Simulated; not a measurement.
Al₂ZnO₄:
```cif
data_Al16O32Zn8
_chemical_formula_sum 'Zn8 Al16 O32'
_space_group_name_H-M_alt 'Fd-3m :1'
_space_group_IT_number 227
_space_group_name_Hall 'F 4d 2 3 -1d'
_cell_length_a 8.00562
_cell_length_b 8.00562
_cell_length_c 8.00562
_cell_angle_alpha 90.000
_cell_angle_beta 90.000
_cell_angle_gamma 90.000
loop_
_atom_site_label
_atom_site_type_symbol
_atom_site_symmetry_multiplicity
_atom_site_Wyckoff_symbol
_atom_site_fract_x
_atom_site_fract_y
_atom_site_fract_z
_atom_site_occupancy
Zn1 Zn 8 b 0.50000 0.50000 0.50000 1
Al1 Al 16 c 0.12500 0.12500 0.12500 1
O1 O 32 e 0.36127 0.36127 0.36127 1
```
(The calculation used a cell of 14 atoms; values per cell refer to that cell.)

Relaxed with LDA.

### Question
Give the optical modes at the zone centre with their infrared and Raman activity from DFPT, LDA (plane waves, PAW).

### Answer
Transverse frequencies, without the LO–TO term; a row sums one degenerate level.

```
ω (cm⁻¹)  degeneracy  IR ((D/Å)²/amu)  Raman (Å⁴/amu)  activity
--------  ----------  ---------------  --------------  --------
194                3             0.00               0    silent
221                3             6.66               0        IR
250                3             0.00               0    silent
368                3             0.00               0    silent
399                2             0.00               0    silent
424                2             0.00             3.6     Raman
479                3             0.00               0    silent
492                3           127.39               0        IR
510                3             0.00               0    silent
546                3            52.70               0        IR
598                2             0.00               0    silent
654                3             0.00              21     Raman
662                3            43.38               0        IR
672                1             0.00               0    silent
765                1             0.00               0    silent
773                1             0.00             2.4     Raman
```

### Question
How high does the top mode go among those that the LO–TO term moves?

### Answer
825 cm⁻¹ for q along x.

The cell was relaxed with LDA under the symmetry of its start; phonons on a q-mesh show no instability.

Potentials: the later of the program's two PAW sets.
